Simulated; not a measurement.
## Varying the input for Tl₃S

The reference input for the program (plane-wave DFT with PAW):

```yaml
crystal:
  lattice:
    - [-2.35097, 2.35097, 5.142801]
    - [2.35097, -2.35097, 5.142801]
    - [2.35097, 2.35097, -5.142801]
  atoms:
    - { symbol: Tl, position: [0.75, 0.25, 0.5] }
    - { symbol: Tl, position: [0.25, 0.75, 0.5] }
    - { symbol: Tl, position: [0.5, 0.5, 0.0] }
    - { symbol: S, position: [0.0, 0.0, 0.0] }
basis:
  ecutwfc: 420
kpoints:
  mp_grid: { grid: [4, 4, 4] }
hamiltonian:
  xc: pbe
scf:
  occupations: { method: gaussian, width: 0.1 }
output:
  forces: true
  stress: true
  eigenvalues: true
```

Command:

```bash
dft run input.yaml --threads 1 --pin off --max-ram 2048MiB --backend cpu --events-out ev --progress --plain --runs-dir out
```

The run converges in 6 SCF iterations on 13 irreducible k-points: pressure 0.08 GPa, no gap. Time: 4.3 s on 1 thread of Arm Neoverse N1, with other jobs on the host, peak memory 0.41 GiB.

Settings here are deliberately varied, not converged. Each trial's input is given as a difference from the reference's; energies are extrapolated to zero smearing where there is one, and pressure is positive in compression.

Trial 1:

```diff
 basis:
-  ecutwfc: 420
+  ecutwfc: 270
 scf:
-  occupations: { method: gaussian, width: 0.1 }
+  occupations: { method: cold, width: 0.0013 }
+  lower_state_search: standard
```

The run converges in 6 SCF iterations on 13 irreducible k-points: energy 217 meV per atom above the reference, pressure 0.13 GPa, no gap. It took 2.6 s. It warns that the cutoff lies under the recommended one, 420 eV for these potentials.

Trial 2:

```diff
 basis:
-  ecutwfc: 420
+  ecutwfc: 580
 hamiltonian:
-  xc: pbe
+  xc: lda
 scf:
+  lower_state_search: "off"
```

The run converges in 6 SCF iterations on 13 irreducible k-points: pressure -4.45 GPa, no gap. It took 6.6 s.

Trial 3:

```diff
 basis:
+  ecutrho_ratio: 4
 hamiltonian:
+  hubbard: { sites: [{ species: S, l: p, u_eff: 1.2 }] }
 scf:
+  eigensolver: { kind: davidson }
+  max_iter: 64
```

The run converges in 7 SCF iterations on 13 irreducible k-points: pressure 0.19 GPa, no gap. It took 7.6 s. It warns that the count of filled bands differs between k-points. Under a U the state reached may not be the lowest.

Trial 4:

```diff
 basis:
+  xc_grid: 2
 hamiltonian:
+  hubbard: { sites: [{ species: S, l: p, u_eff: 7.8 }], projectors: atomic }
```

The run converges in 9 SCF iterations on 13 irreducible k-points: pressure -0.40 GPa, no gap. It took 6 s. It warns that the count of filled bands differs between k-points.

Trial 5:

```diff
+accuracy: high
+magnetization:
+  spin_polarized: true
+  initial_magnetization: 6.0
+  spin_locking: { lock_magnetization: hard }
```

The run converges in 9 SCF iterations on 13 irreducible k-points: energy 2.13 eV per atom above the reference, pressure 6.68 GPa, no gap, cell moment 6.00 μB. It took 12 s. It warns that the SCF threshold is loose for the stress.

Trial 6:

```diff
 basis:
+  ecutrho_ratio: 4
 hamiltonian:
-  xc: pbe
+  xc: pbesol
+magnetization:
+  spin_polarized: true
+  initial_magnetization: 6.0
```

The run converges in 14 SCF iterations on 13 irreducible k-points: pressure -2.83 GPa, no gap, cell moment 0.00 μB. It took 14 s. It warns that the starting moments were lost.

Trial 7:

```diff
 crystal:
   atoms:
-    - { symbol: Tl, position: [0.75, 0.25, 0.5] }
+    - { symbol: Tl, position: [0.75, 0.25] }
 basis:
-  ecutwfc: 420
+  ecutwfc: "16 Ha"
 hamiltonian:
-  xc: pbe
+  xc: hse
+  hubbard: { sites: [{ species: S, l: p, u_eff: 4.4 }] }
+  dispersion: d3bj
 scf:
-  occupations: { method: gaussian, width: 0.1 }
+  occupations: { method: methfessel_paxton, width: "0.005 Ry" }
+  convergence: { dr2_threshold: "1e-8 eV" }
+  max_iter: 82
```

The program refuses the input:

```text
Error: YAML parse error: error: line 7 column 21: invalid length 2, expected an array of length 3
```

Next try, with these keys changed back:

```diff
 crystal:
   atoms:
-    - { symbol: Tl, position: [0.75, 0.25] }
+    - { symbol: Tl, position: [0.75, 0.25, 0.5] }
```

The program refuses the input:

```text
Error: YAML parse error: error: line 16 column 7: hamiltonian.xc: unknown variant `hse`, expected one of `lda`, `lda-pw`, `pw92`, `pbe`, `pbesol`, `rpbe`, `revpbe`, `blyp`, `pbe0`, `revpbe0`, `b3lyp`, `b3lyp5`, `hse06`, `wpbeh`, `hiss`, `lc_wpbe`, `cam_b3lyp`, `hf`, `r2scan` …
```

Next try, with these keys changed back:

```diff
 hamiltonian:
-  xc: hse
+  xc: pbe
```

The run converges in 8 SCF iterations on 13 irreducible k-points: pressure -1.19 GPa, no gap. It took 8.2 s. It warns that the count of filled bands differs between k-points; that the SCF threshold is loose for the stress.

Trial 8 (strained):

```diff
 crystal:
   lattice:
-    - [-2.35097, 2.35097, 5.142801]
-    - [2.35097, -2.35097, 5.142801]
-    - [2.35097, 2.35097, -5.142801]
+    - [-2.4272283649, 2.3703986349, 5.0953722616]
+    - [2.5128880477, -2.5598775842, 5.2211485983]
+    - [2.3048954417, 2.4375446611, -5.1819902983]
 scf:
+  mixing:
+    algorithm: broyden
+    ndim: 3
+    preconditioner: kerker_dos
+    q_tf: 0.38
+  initial_density: { chi_scale: 0, normalization: atom }
+  max_iter: 30
+  convergence: { dr2_threshold: "1e-9 eV" }
```

The run converges in 10 SCF iterations on 36 irreducible k-points: energy 9.67 meV per atom above the reference, pressure -1.18 GPa, largest force 0.011 eV/Å, no gap. It took 15 s. It warns that the SCF threshold is loose for the stress.